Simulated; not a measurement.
An input for a plane-wave PAW code:

```yaml
crystal:
  lattice:
    - [4.6143023464, 0.0, 0.0]
    - [-2.3071511732, 3.9961030527, 0.0]
    - [0.0, 0.0, 6.4312078019]
  atoms:
    - { symbol: Ac, position: [0.3333333333, 0.6666666667, 0.25] }
    - { symbol: Ac, position: [0.6666666667, 0.3333333333, 0.75] }
    - { symbol: S, position: [0.0, 0.0, 0.0] }
    - { symbol: S, position: [0.0, 0.0, 0.5] }
basis:
  ecutwfc: 600
  ecutrho_ratio: 5
kpoints:
  mp_grid: { grid: [6, 6, 4] }
hamiltonian:
  xc: pbe
scf:
  occupations: { method: gaussian, width: 0.05 }
output:
  forces: true
  stress: true
  eigenvalues: true
relax:
  f_tol: 0.04
  max_steps: 40
  cell: { stress_tol: 0.4, fix: [volume] }
```

The cell came from substitution into a structure type; whether the compound takes it is for experiment to say.

What the program printed, in part:

```
Pseudopotentials: kind: paw
Pseudopotential: Ac, paw, valence charge 21, recommended cutoff 590 eV (normal), Ac.paw
Pseudopotential: S, paw, valence charge 6, recommended cutoff 420 eV (normal), S.paw
Crystal: 4 atoms, lattice volume = 118.587 Å³
Basis set: ecut = 600 eV, 3979 PW (Γ), exchange–correlation on 90×90×120 points (8 copies of the dense FFT grid, shifted against one another)
Bands: 33, of which v1, the nominal top of the filled ones, is band 27 counted from 1 (26 counted from 0)
Symmetry: 24 space group operations
Space group: P63/mmc (ITA 194), of the structure as read, at distance tolerance 4.9e-5 Å
k-points: 21 of 144
Initial density: superposition of atomic densities (chi_scale 0.1, normalization cell, long waves kept (reshape's long-wave potential 0.00 eV rms))
Initial wavefunctions: pseudopotential atomic-orbital guess
Functional: x = pbe(κ = 0.804, μ = 0.21951), c = pbe(β = 0.06672)
```

```
SCF iter   1: F=—  HF=-33880.783124 eV  |F-HF|=—  |Δ(HF+E_count)|=         —  Δρ=2.49e-2  dr2=1.16e0  ethr=3.10e-3  ⟨swp⟩=12.9  Hψ=3996  notcnv=0  defer=2
SCF iter   2: F=—  HF=-33880.476688 eV  |F-HF|=—  |Δ(HF+E_count)|=   3.06e-1  Δρ=1.08e-2  dr2=1.65e-1  ethr=2.14e-3  ⟨swp⟩=3.8  Hψ=1240  notcnv=0  defer=27
SCF iter   3: F=—  HF=-33880.438041 eV  |F-HF|=—  |Δ(HF+E_count)|=   3.86e-2  Δρ=3.73e-3  dr2=1.60e-2  ethr=3.05e-4  ⟨swp⟩=3.8  Hψ=1378  notcnv=0  defer=27
SCF iter   4: F=—  HF=-33880.438504 eV  |F-HF|=—  |Δ(HF+E_count)|=   4.63e-4  Δρ=5.63e-4  dr2=3.49e-4  ethr=2.96e-5  ⟨swp⟩=2.0  Hψ=1077  notcnv=0  defer=27
SCF iter   5: F=—  HF=-33880.438713 eV  |F-HF|=—  |Δ(HF+E_count)|=   2.09e-4  Δρ=1.15e-4  dr2=1.34e-5  ethr=6.47e-7  ⟨swp⟩=2.0  Hψ=1018  notcnv=0  defer=27
SCF iter   6: F=—  HF=-33880.438857 eV  |F-HF|=—  |Δ(HF+E_count)|=   1.45e-4  Δρ=1.96e-5  dr2=3.51e-7  ethr=2.48e-8  ⟨swp⟩=2.0  Hψ=1055  notcnv=0  defer=27
SCF iter   7: F=-33880.438858 eV  HF=-33880.438858 eV  |F-HF|=9.46e-10  |Δ(HF+E_count)|=   3.10e-7  Δρ=2.48e-6  dr2=9.17e-9  ethr=1.85e-10  ⟨swp⟩=16.1  Hψ=4247  notcnv=0
SCF 1 converged in 7 iterations: F = -33880.438858 eV  dr2 = 9.17e-9
relax step   1: F+E_penalty+E_count = -33880.43885776 eV  Δ(F+E_penalty+E_count) = +0.000e0 eV  max|allowed force component| = 1.156e-16 eV/Å  Δτ_max = 0.0000 Å  P = -1.416 GPa  Ω = 118.587 Å³  fix = [volume]  reactions: volume -1.416 GPa  (7 SCF iters, dr2 threshold 1.00e-7 eV, accepted)
SCF iter   1: F=—  HF=-33880.834406 eV  |F-HF|=—  |Δ(HF+E_count)|=         —  Δρ=2.41e-3  dr2=8.11e-3  ethr=1.49e-5  ⟨swp⟩=2.6  Hψ=5645  notcnv=0
...
SCF 2 converged in 6 iterations: F = -33880.833033 eV  dr2 = 3.53e-8
SCF 3 converged in 6 iterations: F = -33881.061718 eV  dr2 = 2.77e-8
SCF 4 converged in 5 iterations: F = -33881.140313 eV  dr2 = 4.58e-8
...
SCF iter   7: F=—  HF=-33881.140804 eV  |F-HF|=—  |Δ(HF+E_count)|=   1.94e-8  Δρ=1.13e-6  dr2=2.98e-9  ethr=3.98e-10  ⟨swp⟩=2.1  Hψ=986  notcnv=0
SCF iter   8: F=—  HF=-33881.140804 eV  |F-HF|=—  |Δ(HF+E_count)|=  7.64e-10  Δρ=1.53e-6  dr2=6.17e-9  ethr=4.74e-12  ⟨swp⟩=7.8  Hψ=3376  notcnv=0
SCF iter   9: F=-33881.140804 eV  HF=-33881.140804 eV  |F-HF|=5.82e-11  |Δ(HF+E_count)|=  6.26e-10  Δρ=1.79e-7  dr2=8.90e-11  ethr=4.74e-12  ⟨swp⟩=3.0  Hψ=2709  notcnv=0
SCF 5 converged in 9 iterations: F = -33881.140804 eV  dr2 = 8.90e-11
```

```
SCF converged after 9 iterations
Free energy (F): -33881.140804 eV
E sigma→0 (E₀):  -33881.138452 eV
Entropy (-TS):   -0.004705 eV (-1.176 meV/atom)
Fermi energy:    12.608099 eV
--- Forces (eV/Å), atoms counted from 1 ---
  atom   1  Ac     0.00000000     0.00000000     0.00000000
  atom   2  Ac     0.00000000     0.00000000     0.00000000
  atom   3  S      0.00000000     0.00000000     0.00000000
  atom   4  S      0.00000000     0.00000000     0.00000000
--- Stress (GPa, compression-positive) ---
       -2.179231       0.000000       0.000000
        0.000000      -2.179231       0.000000
        0.000000       0.000000      -1.999908
  P = ⅓ Tr σ = -2.1195 GPa (-21.195 kbar)
--- Relaxed structure (4 steps of the walk, 4 accepted, 1 SCFs on fresh bases) ---
  F+E_penalty+E_count = -33881.14080447 eV   max|allowed force component| = 7.401e-17 eV/Å   (the final SCF, on the basis selected at the relaxed cell)
  cell:  # Å, volume = 118.5865 Å³
    - [4.29898, 0.0, 0.0]
    - [-2.14949, 3.72303, 0.0]
    - [0.0, 0.0, 7.40923]
  atoms:
    - { symbol: Ac, position: [0.33333, 0.66667, 0.25] }
    - { symbol: Ac, position: [0.66667, 0.33333, 0.75] }
    - { symbol: S, position: [0.00000, 0.00000, 0.00000] }
    - { symbol: S, position: [0.00000, 0.00000, 0.5] }
```

In short (PBE): energy lowered by 175.5 meV/atom, pressure -2.1 GPa, gap on the mesh zero (metallic).

Absolute energies hang on the potentials; compare differences alone.

Spin–orbit coupling, which matters for such heavy elements, is left out. The k-mesh is coarse, so small energy differences aren't converged.

Wall time of the runs with 4 atoms in the input: PBE fixed-volume relaxation, 48 s; PBE single point, 1.9 min. They ran on 2 threads (processor not recorded). This isn't a like-for-like benchmark. The program was a development build.
